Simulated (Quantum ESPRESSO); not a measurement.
```
CdClHO
1.0
    3.73494     0.00000     0.00000
   -1.86747     3.23455     0.00000
    0.00000     0.00000    10.41954
Cd H Cl O
2 2 2 2
Cartesian
  1.86747   1.07818   5.12839
  0.00000   2.15637  10.33816
  0.00000   0.00000   3.31779
  0.00000   0.00000   8.52756
  1.86747   1.07818   1.62274
  0.00000   2.15637   6.83251
  0.00000   0.00000   4.30577
  0.00000   0.00000   9.51554
```
The cell comes from the Materials Project (a computed structure). It is CdHClO in P6₃mc; whether this form has been observed was not checked. Stability against distortions was not tested. Forces on the atoms reach 0.45 eV/Å at this level.

A lattice sum over point charges, one formal value an element (Cd +2, H +1, Cl -1, O -2), with no Sternheimer factor, costs far less than a self-consistent run. Taken along the main axis of each site's self-consistent tensor, it gives:

```csv
site,"V along that axis, point charges (a.u.)"
"Cd (atoms 1, 2)",0.023
"H (atoms 3, 4)",-0.604
"Cl (atoms 5, 6)",0.005
"O (atoms 7, 8)",0.265
```

Question: How do the values of the PAW reconstruction of the field gradient on a scalar-relativistic PBE ground state (a modified build of Quantum ESPRESSO, JTH datasets) compare?

Answer: 
```
site  Vzz, PAW (a.u.)  PAW over point charges
----  ---------------  ----------------------
Cd              0.625                      28
H               0.382                    -0.6
Cl              0.212                      42
O               0.943                     3.6
```
Along that axis the sign differs on H.  Cores are frozen. Against all-electron runs on small test molecules, this scheme's |Vzz| missed by −3 to +1 % on H, −3 to −9 % on Cl, −2 to +6 % on O. Cd had no test against all-electron runs.
